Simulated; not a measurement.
## SiMo3 and its competing phases

All numbers below come from an electronic-structure code, DFT PBE, scalar-relativistic, plane waves, PAW. All cells share a 420 eV cutoff and Γ-centred k meshes spaced at most about 0.3 Å⁻¹ (about 0.25 or finer for metals, 2π included). No spin polarisation.

The zero of energy is the elements' standard structures at the same level; no fitted shifts are applied.

These are static total energies at zero pressure.

The competitors are the elements and 5 reference phases of this chemical system (from databases or known types: Si2Mo, Si2Mo3, Si3Mo5, SiMo, SiMo3), relaxed at the same level; other known phases may be missing.

The candidate was reached from: random cell.

```
Si Mo
1.0
     0.00000    3.09896    3.09896
     3.09896    0.00000    3.09896
     3.09896    3.09896    0.00000
Si Mo
1 3
Direct
  0.00000 0.00000 0.00000
  0.75000 0.75000 0.75000
  0.25000 0.25000 0.25000
  0.50000 0.50000 0.50000
```

Task: Where does it stand against these competitors?

Result: Not the lowest form: another structure of the same formula lies lower. Its formation energy is -0.055 eV/atom. The lowest competing phase at this composition is this:

```json
{"phase": "SiMo3", "space group": "Pm-3n (No. 223)", "source": "Materials Project", "share of atoms": "1.0000", "ΔE_f (eV/atom)": "-0.317"}
```

The candidate lies 0.26 eV/atom above this phase. The candidate matches no cell in the subsets of the Crystallography Open Database and the Materials Project at hand. The margin is far too high for a likely synthesis. It has the BiF3 (D0_3) type.
